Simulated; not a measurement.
## PaZn2 (MoPt2-type structure)

Level of theory: DFT, PBE, scalar-relativistic, collinear spin; plane waves to 420 eV with PAW datasets, Γ-centred 14×14×14 mesh, 0.05 eV Gaussian smearing. The datasets are the program's generated set soft_2.

```cif
data_structure
_symmetry_space_group_name_H-M 'P 1'
_symmetry_Int_Tables_number 1
_cell_length_a 5.2177
_cell_length_b 5.2177
_cell_length_c 5.2177
_cell_angle_alpha 146.869
_cell_angle_beta 127.708
_cell_angle_gamma 63.317
_cell_volume 60.76
loop_
_atom_site_label
_atom_site_type_symbol
_atom_site_fract_x
_atom_site_fract_y
_atom_site_fract_z
_atom_site_occupancy
Pa1 Pa 0.00000 0.00000 0.00000 1
Zn1 Zn 0.66020 0.66020 0.00000 1
Zn2 Zn 0.33980 0.33980 0.00000 1
```

This is a trial structure made by placing the elements on a prototype's sites, so it needn't be the stable form.

Magnetic state: ferromagnetic, site spin moments Pa 0.91 μB.

Problem. Which orbitals carry the states at the Fermi level, and how many states are there?

Solution. Within 0.1 eV of it: Pa 5f 71 %, Pa 6d 21 % (shares among the projected shells; no valence p shell of Pa is among them). The density of states at the Fermi level is about 4.5 states/eV per cell, averaged over 0.3 eV.

Density of states (tetrahedra, averaged over 0.4 eV; states/eV per cell of 3 atoms; energy in eV from the Fermi level; projections on Löwdin-orthogonalised atomic orbitals, summed over sites):

```
    E  total  Zn 3d up  Zn 3d down  Pa 5f up  Pa 5f down  Pa 6d up
-7.65    6.4       3.1         2.7       0.0         0.0       0.1
-7.25   33.7      16.4        16.3       0.0         0.0       0.2
-6.85   10.5       4.8         5.4       0.0         0.0       0.0
-6.45    0.4       0.0         0.0       0.0         0.0       0.0
-6.05    0.5       0.0         0.0       0.0         0.0       0.0
-5.65    0.6       0.0         0.0       0.0         0.0       0.1
-5.25    0.7       0.0         0.0       0.0         0.0       0.1
-4.85    1.0       0.0         0.0       0.0         0.0       0.1
-4.45    1.7       0.1         0.1       0.0         0.0       0.4
-4.05    1.3       0.0         0.0       0.0         0.0       0.3
-3.65    0.9       0.0         0.0       0.0         0.0       0.2
-3.25    0.9       0.0         0.0       0.0         0.0       0.3
-2.85    0.9       0.0         0.0       0.0         0.0       0.3
-2.45    0.7       0.0         0.0       0.0         0.0       0.2
-2.05    1.2       0.0         0.0       0.1         0.0       0.4
-1.65    1.8       0.0         0.0       0.1         0.1       0.5
-1.25    2.1       0.0         0.0       0.3         0.1       0.6
-0.85    2.1       0.0         0.0       0.4         0.2       0.5
-0.45    2.4       0.0         0.0       0.7         0.3       0.5
-0.05    4.2       0.0         0.0       2.3         0.5       0.4
 0.35    4.9       0.0         0.0       2.0         1.1       0.5
 0.75    9.3       0.0         0.0       4.0         3.4       0.5
 1.15    7.5       0.0         0.0       1.9         4.2       0.3
 1.55    5.2       0.0         0.0       2.1         1.9       0.4
 1.95    4.5       0.0         0.0       1.2         1.7       0.6
 2.35    3.5       0.0         0.0       1.0         0.6       0.6
```

For elements this heavy, spin–orbit coupling would shift levels and gaps; it isn't included here. The run wasn't fully tested for a lower electronic state. Site moments are of spin, integrated over atomic spheres. The moments were started parallel, and the real magnetic order may be another.

Time and hardware: the run behind this (3 atoms in its input, 2 SCF iterations) took 61 s on 2 threads (processor not recorded). The program was a development build.
